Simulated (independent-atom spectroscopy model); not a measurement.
## NbH₂: X-ray fluorescence

Material: NbH₂, density 6.637 g/cm³ (from a cell in the Crystallography Open Database). Calculated with the Sherman equation for a thick sample under monochromatic light: primary fluorescence only, ideal detector. Only a fixed set of main lines is modelled (Kα, Kβ; from Sc Lℓ, Lη, Lα, Lβ1-4,6,15, Lγ1-3; from Gd Mα and Mβ, which are rough), and Siegbahn partners within 80 eV are merged at their weighted mean. Lines under 1 keV or 0.3 % are left out.

Input settings:

```yaml
task: "xrf"
elements: ["Nb", "H"]
counts: [1, 2]
density: 6.637   # g/cm^3
photon_energy: 15.0   # keV
incidence_angle: 45   # deg
take_off_angle: 45   # deg
```

Conditions: 15 keV photons, incidence 45°, take-off 45° from the surface.

```
energy (keV)  assignment  relative intensity  depth (μm)
       1.902       Nb Lℓ                 2.8         1.1
       1.996       Nb Lη                0.85         1.2
       2.166    Nb Lα1,2               100.0         1.4
       2.257      Nb Lβ1                36.8         1.6
       2.312      Nb Lβ6                0.74         1.7
       2.329    Nb Lβ3,4                22.9         1.7
       2.367   Nb Lβ2,15                 3.0         1.8
       2.462      Nb Lγ1                0.32        0.55
       2.664    Nb Lγ2,3                0.97        0.48
```

The depth is the 1/e sampling depth of each line in this geometry.

No peak is listed for H: its lines are not excited, lie outside the range or fall under the cut.
